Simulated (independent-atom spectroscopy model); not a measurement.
**X-ray reflectivity of VO₂ / SiC**

Simulated: specular X-ray reflectivity by Parratt recursion with Névot-Croce roughness and Henke factors; no beam divergence or background; θ is the grazing angle of incidence, not 2θ. Photon energy 8047.8 eV; layers from the top.

```
layer  density (g/cm³)  thickness (nm)  roughness of its top (nm)
  VO₂             4.29             6.9                       0.54
  SiC             3.21       substrate                       0.93
```

(θ (°), log₁₀ R): (0.100, -0.02), (0.150, -0.03), (0.200, -0.05), (0.250, -0.09), (0.300, -0.69), (0.350, -1.03), (0.400, -1.32), (0.450, -1.60), (0.500, -1.88), (0.550, -2.17), (0.600, -2.45), (0.650, -2.71), (0.700, -2.91), (0.750, -3.04), (0.800, -3.13), (0.850, -3.19), (0.900, -3.26), (0.950, -3.35), (1.000, -3.45), (1.050, -3.57), (1.100, -3.71), (1.150, -3.86), (1.200, -4.01), (1.250, -4.15), (1.300, -4.27), (1.350, -4.36), (1.400, -4.44), (1.450, -4.51), (1.500, -4.59), (1.550, -4.66), (1.600, -4.75), (1.650, -4.85), (1.700, -4.95), (1.750, -5.06), (1.800, -5.17), (1.850, -5.28), (1.900, -5.38), (1.950, -5.48), (2.000, -5.57), (2.050, -5.66)

The reflectivity stays below one half from 0.3° on. Away from its ends the grid shows no minima deeper than 0.02 in log₁₀ R, and log₁₀ R is -5.7 at 2.05°.
